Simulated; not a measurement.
Rb3AsF6:
```xyz
10
Lattice="0.0000 4.6582 4.6582 4.6582 0.0000 4.6582 4.6582 4.6582 0.0000" Properties=species:S:1:pos:R:3 pbc="T T T"
Rb     6.9873     6.9873     6.9873
Rb     2.3291     2.3291     2.3291
Rb     4.6582     4.6582     4.6582
As     0.0000     0.0000     0.0000
F      2.0473     4.6582     4.6582
F      7.2690     4.6582     4.6582
F      4.6582     2.0473     4.6582
F      4.6582     7.2690     4.6582
F      4.6582     4.6582     2.0473
F      4.6582     4.6582     7.2690
```

Relaxed with r²SCAN.

Q: Give charges and volumes of the independent atoms from Bader basins, with the unnamed program at the r²SCAN level (PAW).

A: 

```json
[
 {"atom": "Rb1", "Bader charge (e)": "+0.93", "Bader volume (Å³)": "29.9"},
 {"atom": "Rb3", "Bader charge (e)": "+0.89", "Bader volume (Å³)": "23.4"},
 {"atom": "As4", "Bader charge (e)": "+2.03", "Bader volume (Å³)": "10.7"},
 {"atom": "F5", "Bader charge (e)": "-0.79", "Bader volume (Å³)": "18.0"}
]
```

Space group Fm-3m. The workflow started from a Materials Project entry (that database holds measured and hypothetical structures alike); the Crystallography Open Database copy checked does not list it. Whether it is the stable phase at ambient conditions was not checked. Symmetry was held in the r²SCAN relaxation; whether a distortion lowers the energy is not shown.

Potentials: the later of the program's two PAW sets.
